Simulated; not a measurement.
According to PBEsol (plane waves, PAW), SiO₂ in the tetragonal phase (P4_32_12; Pearson symbol tP36) relaxes to a = 7.510 Å, c = 9.187 Å. Si on 4a has 4 nearest neighbours from 1.62 Å (tetrahedral); Si on 8b has 4 nearest neighbours from 1.61 Å (tetrahedral); O on 8b has 2 nearest neighbours from 1.61 Å (bent); O on 8b has 2 nearest neighbours from 1.62 Å (bent). Against the elements it lies at -270 kJ/mol of atoms, with no fitted shifts.

It is gapped at this level: 5.63 eV (direct). The valence maximum lies at Γ and the conduction minimum at Γ. The screened hybrid HSE06 puts the gap at 7.48 eV. The electron mass is 0.54 mₑ (isotropic). The hole mass is 2.7, 2.7, 3.3 mₑ (principal values).

Perturbation theory gives ε∞ = 2.32 (xx = yy), 2.29 (zz). Born charges are Si +3.31 to +3.41, O -1.72 to -1.65 e.

The workflow started from a Materials Project entry (that database holds measured and hypothetical structures alike); the Crystallography Open Database files this formula in space group No. 96, but the cells were not matched. It is not the phase usual at ambient conditions (space group No. 92, 152, 154). The PBEsol relaxation kept the symmetry of its start; its stability against distortions is not shown here. The references are the lowest solids computed at this level, not always the standard phases (solids in place of the gases).

Potentials: the earlier of the program's two PAW sets. The files were generated under PBE; for other functionals the program regenerates the frozen cores, and for LDA and PBEsol the local potential too.
